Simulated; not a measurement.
**CdCl2-type LuTe2**

Computed with an electronic-structure code (plane waves, PAW, 420 eV cutoff): PBE, scalar-relativistic, no spin polarisation, 10×10×10 k-mesh, Gaussian smearing of 0.05 eV; PAW files: the program's generated set soft_2.

```
Lu Te
1.0
     2.08836    1.20572    6.99003
    -2.08836    1.20572    6.99003
     0.00000   -2.41143    6.99003
Lu Te
1 2
Cartesian
  0.0000 0.0000 0.0000
  0.0000 0.0000 5.1998
  0.0000 0.0000 15.7703
```

The structure was built from a prototype; whether the compound forms in it isn't claimed.

The cell above was scaled in volume, and shape and atoms were relaxed at each volume within its symmetry. Energies are counted from the cell above.

Cell and atoms are those of this level's equilibrium.

```json
{"V (Å³/atom)": "33.27", "ΔE (meV/atom)": "5.2", "P (GPa)": "0.95"}
{"V (Å³/atom)": "33.79", "ΔE (meV/atom)": "2.6", "P (GPa)": "0.63"}
{"V (Å³/atom)": "34.50", "ΔE (meV/atom)": "0.6", "P (GPa)": "0.27"}
{"V (Å³/atom)": "35.20", "ΔE (meV/atom)": "0.0", "P (GPa)": "-0.03"}
{"V (Å³/atom)": "35.91", "ΔE (meV/atom)": "0.7", "P (GPa)": "-0.27"}
{"V (Å³/atom)": "36.61", "ΔE (meV/atom)": "2.3", "P (GPa)": "-0.45"}
{"V (Å³/atom)": "37.67", "ΔE (meV/atom)": "5.5", "P (GPa)": "-0.57"}
{"V (Å³/atom)": "38.72", "ΔE (meV/atom)": "?", "P (GPa)": "?"}
```

Q: Fill in the withheld row.

A: ΔE (meV/atom): 9.5, P (GPa): -0.65.

Q: Can a bulk modulus be trusted from these points?

A: No. The energies are smooth (scatter 0.04 meV/atom), but the fit's B0′ of 13.0 is out of the usual range: the curve is too flat or too lopsided over this range, as for soft or weakly bound crystals, and a third-order form can't fix it.

No spin–orbit coupling, a notable omission for heavy elements. The cell is a metal with an odd number of electrons, and spin polarisation wasn't tried. The structure is built of weakly bound layers, and this functional has no dispersion term, so their spacing and all that hangs on it (volume, the soft elastic constants, low modes, dielectric constants) are poorly given.

Wall times with 3 atoms in the input, where recorded: PBE fixed-volume relaxation (7 runs), 44 to 92 s each; PBE single point, 66 s. They ran on 2 threads of Arm Neoverse V2. Launch command: `dft run input.yaml --threads 2 --pin off --max-ram 2662MiB --backend cpu --events-out ev --progress --plain --runs-dir out`. The times give a sense of scale, and aren't a controlled comparison. The hosts were shared, and the program was a development build.
